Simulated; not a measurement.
GdP2Ru2:
```xyz
5
Lattice="-2.0198 2.0198 4.8358 2.0198 -2.0198 4.8358 2.0198 2.0198 -4.8358" Properties=species:S:1:pos:R:3 pbc="T T T"
Gd     0.0000     0.0000     0.0000
P      0.0000     0.0000     3.5998
P      0.0000     0.0000     6.0718
Ru     2.0198     0.0000     2.4179
Ru     0.0000     2.0198     2.4179
```
The run started spin-polarised and ended ferromagnetic.

Relaxed with r²SCAN.

Q: Which orbitals make up the states near the Fermi level in r²SCAN in a plane-wave PAW code?

A: Within 0.5 eV of the Fermi level: Ru 4d 46 %, Gd 5d 24 %, P 3p 14 %, outside the projected shells 6 %. Projections are on Löwdin-orthogonalised atomic valence shells; empty p or d shells of many metals are not among them.

Q: Tabulate the density of states.

A: States/eV per cell of 5 atoms, in 0.25 eV bins, energy from the Fermi level.

```csv
E (eV),total,Ru 4d,Gd 4f,P 3p
-7.85,0.32,0.09,0.00,0.17
-7.60,1.01,0.32,0.00,0.53
-7.35,1.75,0.49,0.01,0.92
-7.10,2.78,0.72,0.02,1.44
-6.85,2.85,0.74,0.03,1.46
-6.60,3.59,1.16,0.07,1.79
-6.35,2.86,1.04,0.08,1.36
-6.10,4.06,1.66,0.24,1.78
-5.85,3.92,1.38,0.27,1.90
-5.60,8.57,0.98,5.68,1.55
-5.35,23.62,1.29,20.12,1.73
-5.10,5.08,1.66,0.64,2.23
-4.85,5.10,2.53,0.42,1.68
-4.60,3.17,1.80,0.18,0.91
-4.35,2.28,1.49,0.06,0.48
-4.10,4.84,3.01,0.08,0.90
-3.85,2.48,1.56,0.03,0.49
-3.60,2.64,1.73,0.02,0.55
-3.35,3.99,2.88,0.02,0.61
-3.10,4.13,3.07,0.01,0.48
-2.85,4.23,3.16,0.02,0.41
-2.60,3.41,2.71,0.02,0.20
-2.35,4.90,4.11,0.02,0.18
-2.10,5.04,4.14,0.03,0.24
-1.85,3.57,2.79,0.02,0.24
-1.60,3.31,2.76,0.02,0.14
-1.35,4.15,3.05,0.02,0.24
-1.10,2.99,2.03,0.02,0.26
-0.85,2.18,1.34,0.03,0.23
-0.60,1.79,0.94,0.03,0.23
-0.35,1.69,0.80,0.04,0.22
-0.10,1.86,0.87,0.06,0.26
0.15,1.77,0.80,0.07,0.26
0.40,1.87,0.81,0.10,0.29
0.65,2.08,0.89,0.18,0.35
0.90,3.53,1.54,0.49,0.66
1.15,4.92,2.49,0.70,0.80
1.40,5.48,1.85,2.05,0.67
1.65,21.43,1.14,18.60,0.52
1.90,6.15,0.77,3.47,0.53
2.15,3.03,0.52,0.81,0.54
2.40,2.38,0.42,0.31,0.46
2.65,2.16,0.34,0.19,0.39
2.90,2.24,0.31,0.11,0.38
3.15,2.55,0.32,0.06,0.39
3.40,3.02,0.35,0.05,0.46
3.65,3.08,0.35,0.04,0.50
3.90,3.98,0.45,0.04,0.72
4.15,4.10,0.56,0.04,0.81
4.40,3.97,0.63,0.03,1.03
4.65,4.93,0.72,0.03,1.28
```

Space group I4/mmm. The first step of the workflow began from a Materials Project structure, measured or hypothetical; the Crystallography Open Database copy checked does not list it. Its standing as an ambient phase is unchecked. The cell was relaxed with r²SCAN under the symmetry of its start; whether a distortion lowers the energy is not shown. The final state is ferromagnetic, the only order run, not a proven ground state. Caveat: open 4f shells can settle in a state that is not the lowest. Other orbital occupations within this spin state were not tried. No Hubbard U is applied. Scalar-relativistic: spin–orbit coupling is off unless named, which matters more the heavier the elements.

Potentials: the later of the program's two PAW sets.
